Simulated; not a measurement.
According to PBE (plane waves, PAW), Ti3AlC in the anti-perovskite structure (Pm-3m) relaxes to a = 4.179 Å. Al has 12 nearest neighbours from 2.95 Å (cuboctahedral); C has 6 nearest neighbours from 2.09 Å (octahedral). Its formation energy from the elements is -0.60 eV/atom, with no fitted shifts.

Electronic character: metallic (no gap).

The first step of the workflow began from a Materials Project structure, measured or hypothetical; the Crystallography Open Database copy checked does not list it. Its standing as an ambient phase is unchecked. Symmetry was held in the PBE relaxation; whether a distortion lowers the energy is not shown. The run is not spin-polarised. The references are the lowest solids computed at this level, not always the standard phases.

Potentials: the later of the program's two PAW sets.
